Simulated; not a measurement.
LiTaO$_{3}$:
Space group R3c, hexagonal axes (No. 161); a = b = 5.1388 Å, c = 13.7660 Å, α = β = 90.00°, γ = 120.00°

```csv
atom,site,symmetry,x,y,z
Li,6a,3.,0.0000,0.0000,0.2821
Ta,6a,3.,0.0000,0.0000,0.4990
O,18b,1,0.0483,0.3438,0.0690
```
(The calculation used a cell of 10 atoms; values per cell refer to that cell.)

Relaxed with PBEsol. PBEsol in a plane-wave PAW code gives a gap of 3.79 eV.

### Question
What gap does HSE06 give on the same cell (PAW)?

### Answer
5.37 eV, 1.58 eV more. The hybrid was solved on a coarser mesh and at special points; the gap given is the minimum over both.

```tsv
k	v1 PBEsol	c1 PBEsol	v1 HSE06	c1 HSE06
Γ	-0.03	3.79	-0.03	5.37
T	-0.31	5.21	-0.33	6.89
L	-0.26	4.64	___	___
F	-0.27	3.84	___	___
S0	-0.15	4.01	___	___
H0	-0.32	4.38	___	___
```

### Question
Top valence (v1) and lowest conduction level (c1) in eV from each method's valence maximum (which need not be a listed point): supply the withheld HSE06 values.

### Answer

- H0, v1 HSE06: -0.35
- H0, c1 HSE06: 5.97
- S0, v1 HSE06: -0.17
- S0, c1 HSE06: 5.59
- F, v1 HSE06: -0.29
- F, c1 HSE06: 5.41
- L, v1 HSE06: -0.28
- L, c1 HSE06: 6.27

Cost on shared cores: the PBEsol run (SCF on a 7×7×7 mesh, then bands and DOS) around 3 core-minutes (rough), the HSE06 run (SCF on 4×4×4, then a few points) very roughly 2.9 core-minutes; the tasks are unlike.

The PBEsol relaxation kept the symmetry of its start. The run is not spin-polarised. Scalar-relativistic: spin–orbit coupling is off unless named, which matters more the heavier the elements.

Potentials: the earlier of the program's two PAW sets. The files were generated under PBE; for other functionals the program regenerates the frozen cores, and for LDA and PBEsol the local potential too.
